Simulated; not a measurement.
Here is the system:

CuNi₃N:
```
CELL_PARAMETERS angstrom
      3.68434     0.00000     0.00000
      0.00000     3.68434     0.00000
      0.00000     0.00000     3.68434
ATOMIC_POSITIONS crystal
  Cu 0.00000 0.00000 0.00000
  Ni 0.00000 0.50000 0.50000
  Ni 0.50000 0.00000 0.50000
  Ni 0.50000 0.50000 0.00000
  N  0.50000 0.50000 0.50000
```
The run is spin-polarised; directions of the spins, atom by atom: 0 0 0 0 0.

This is the PBEsol-relaxed structure.

**Question.** All from PBEsol in a plane-wave PAW code, unless another level is named. Predict the electronic character.

**Answer.** metallic (no gap).

**Question.** Give the density of states at the Fermi level.

**Answer.** 1.0 states/eV per atom (mean over ±0.08 eV).

**Question.** And the formation energy from the elements (no fitted shifts)?

**Answer.** -0.062 eV/atom.

Space group Pm-3m (anti-perovskite). The workflow started from a Materials Project entry (that database holds measured and hypothetical structures alike); the Crystallography Open Database copy checked does not list it. Whether it is the stable phase at ambient conditions was not checked. Symmetry was held in the PBEsol relaxation; its stability against distortions is not shown here. Magnetic state: ferromagnetic, the only order run, not a proven ground state. No Hubbard U is applied. The references are the lowest solids computed at this level, not always the standard phases (solids in place of the gases).

Potentials: the later of the program's two PAW sets.
